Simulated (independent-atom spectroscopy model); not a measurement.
Calculated thin-foil intensities (RBEB ionisation, xraylib yields and rates) for an ideal detector. Only a fixed set of main lines is modelled (Kα, Kβ; from Sc Lℓ, Lη, Lα, Lβ1-4,6,15, Lγ1-3; from Gd Mα and Mβ, which are rough), and Siegbahn partners within 80 eV are merged at their weighted mean. Lines under 0.5 % are left out. Conditions: 120 keV beam, spectrum up to 20 keV.

Question: Which composition gives this spectrum?

| energy (keV) | relative intensity |
| --- | --- |
| 0.525 | 100.0 |
| 0.677 | 37.6 |
| 1.041 | 45.4 |
| 2.307 | 58.5 |
| 2.464 | 3.6 |

In this model the signal per atom, relative to the largest, is 0.570 for the peak at 0.525, 0.643 for the peak at 0.677, 0.777 for the peak at 1.041, 1.00 for the peak at 2.307.

A. NaSO₃F
B. Na₂S₂O₃F₂
C. Na₂S₂O₃F
D. Na₃SO₄F

Answer: A. Assignments: 0.525 O Kα1,2, 0.677 F Kα1,2, 1.041 Na Kα1,2, 2.307 S Kα1,2, 2.464 S Kβ1,3. Intensity over signal per atom gives O 100.0/0.570 ≈ 180, F 37.6/0.643 ≈ 58, Na 45.4/0.777 ≈ 58, S 58.5/1.00 ≈ 58, in the ratio 3 : 1 : 1 : 1.
